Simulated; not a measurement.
# Relaxing ThP in the PbO-type structure

Method: LDA, scalar-relativistic; no spin polarisation; PAW, 420 eV, 6×6×8 k-mesh, Gaussian smearing of 0.05 eV; PAW files: the program's generated set soft_2.

This is a trial structure; measured cells of the compound in the Crystallography Open Database are in space group Fm-3m (rock salt).

The start:

```
Th P
1.0
     4.93879    0.00000    0.00000
     0.00000    4.93879    0.00000
     0.00000    0.00000    6.22329
Th P
2 2
Direct
  0.50000 0.00000 0.23680
  0.00000 0.50000 0.76320
  0.00000 0.00000 0.00000
  0.50000 0.50000 0.00000
```

The runs in order:

```csv
run,level,k-mesh,kind,V (Å³/atom),P (GPa),E − E(final) (meV/atom),gap on the mesh (eV)
1,LDA,4×4×4,fixed cell,37.95,-8.2,–,metal
2,LDA,4×4×4,"shape and atoms relaxed, volume fixed",37.95,-3.6,–,metal
3,LDA,4×4×4,"shape and atoms relaxed, volume fixed",37.05,-3.9,–,metal
4,LDA,4×4×4,"shape and atoms relaxed, volume fixed",35.19,-4.4,–,metal
5,LDA,4×4×4,"shape and atoms relaxed, volume fixed",33.43,-4.9,–,metal
6,LDA,4×4×4,"shape and atoms relaxed, volume fixed",31.76,-5.3,–,metal
7,LDA,6×6×8,"shape and atoms relaxed, volume fixed",31.76,-5.7,0.0,metal
```

At this volume the pressure is -5.7 GPa, so the search was stopped short, and this level's equilibrium lies at a smaller volume.

The final structure (symmetry read at 0.01 Å). It takes space group P4/nmm (No. 129, tetragonal). The conventional cell has a = 5.437 Å, b = 5.437 Å, c = 4.297 Å, α = 90.00°, β = 90.00°, γ = 90.00°. Around Th (site symmetry 4mm) lie 4 P at 2.82 Å. Around P (site symmetry -4m2) lie 4 Th at 2.82 Å. (Neighbours are counted to 15 % beyond the shortest distance.)

At the final geometry the gap, band path included, is zero (metallic). The runs in the table took roughly 2.3 core-minutes.

**What lies behind the numbers.**

A formal count (Th⁴⁺, P³⁻) leaves 1 electron a formula unit beyond the anions' closed shells. It goes into the bands above the anion p states, which fits the metal found.

No spin–orbit coupling, a notable omission for heavy elements.
